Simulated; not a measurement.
**O, first-principles data**

O:
```
CELL_PARAMETERS angstrom
      3.27874     0.00000     0.00000
      0.00000     3.27614     0.00000
     -1.62203     0.00000     3.70200
ATOMIC_POSITIONS crystal
  O  0.57991 0.50000 0.16155
  O  0.42009 0.50000 0.83845
  O  0.07991 0.00000 0.16155
  O  0.92009 0.00000 0.83845
```
The run is spin-polarised; directions of the spins, atom by atom: ↑ ↑ ↓ ↓.

Space group C2/m (No. 12), relaxed from α-O2 and collapsed under LDA to a much denser packing; conventional cell a = 3.2787 Å, b = 3.2761 Å, c = 4.0418 Å, α = 90.00°, β = 113.66°, γ = 90.00°.

Method: LDA in a plane-wave PAW code. The cell and atoms are relaxed at this level. Other levels are named where they apply.

**Cell and energy**

```yaml
volume_per_atom: 9.94 Å³
density: 2.67 g/cm³
```

**Electronic structure**

```yaml
band_gap: 0.36 eV (direct)
valence_band_maximum: at D (k = 0.000, 0.500, 0.500 in fractions of the reciprocal vectors)
conduction_band_minimum: at D (k = 0.000, 0.500, 0.500 in fractions of the reciprocal vectors)
```

**Magnetism**

```yaml
magnetic_order: antiferromagnetic
net_moment: 0.00 μB per atom
```

The cell was relaxed with LDA under the symmetry of its start, as lowered by the spin order. The final state is antiferromagnetic, chosen from 5 collinear starts compared on coarse meshes in the cell before relaxation (ties went to the first, and starts can fall back to one state), not a proven ground state. Textbook magnetic order of α-O2: antiferromagnetic. The substance is a gas or liquid at ambient conditions; α-O2 is its low-temperature solid. No Hubbard U is applied. LDA overbinds the O2 molecules to each other: they end far too close together, in a nearly square net, and the density is far above that of real α-O2. The gap and the weakened moments belong to this collapsed cell, not to the real crystal. Point labels and valley counts follow the cell and symmetry of the run, lower than the named group.

Potentials: the earlier of the program's two PAW sets. The files were generated under PBE; for other functionals the program regenerates the frozen cores, and for LDA and PBEsol the local potential too.
